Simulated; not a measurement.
## SnCl2 and its competing phases

All numbers below come from DFT PBE, scalar-relativistic, plane waves, PAW. Settings: cutoff 420 eV, Γ-centred meshes spaced at most about 0.3 Å⁻¹ (2π included), Gaussian smearing. No spin polarisation.

The zero of energy is the elements' standard structures at the same level (Cl₂ as a molecule); no fitted shifts are applied. The references include grey tin.

All energies are static (0 K, no zero-point motion). No dispersion correction is applied, so the spacing and binding between layers, chains or molecules are poorly described (P4/mmm, Pnma), and this can change margins and order among such cells.

The competitors are the elements and 3 reference phases of this chemical system (from databases or known types: SnCl, SnCl2, SnCl4), relaxed at the same level; other known phases may be missing.

The candidate was reached from: random cell.

```
Sn Cl
1.0
     3.61567    0.00000    0.00000
     0.00000    3.61567    0.00000
     0.00000    0.00000    7.60362
Sn Cl
1 2
Direct
  0.00000 0.00000 0.00000
  0.50000 0.50000 0.21388
  0.50000 0.50000 0.78612
```

Question: Is it stable, and against what?

Answer: Not the lowest form: another structure of the same formula lies lower. Its formation energy is -0.868 eV/atom. The lowest competing phase at this composition is this:

| phase | space group | source | share of atoms | ΔE_f (eV/atom) |
| --- | --- | --- | --- | --- |
| SnCl2 | Pnma (No. 62) | Materials Project | 1.0000 | -1.047 |

The candidate lies 179 meV/atom above this phase (178 meV/atom from unrounded values). The candidate matches no cell in the subsets of the Crystallography Open Database and the Materials Project at hand. It is metastable at best. Whether it is a true minimum wasn't tested by phonons.
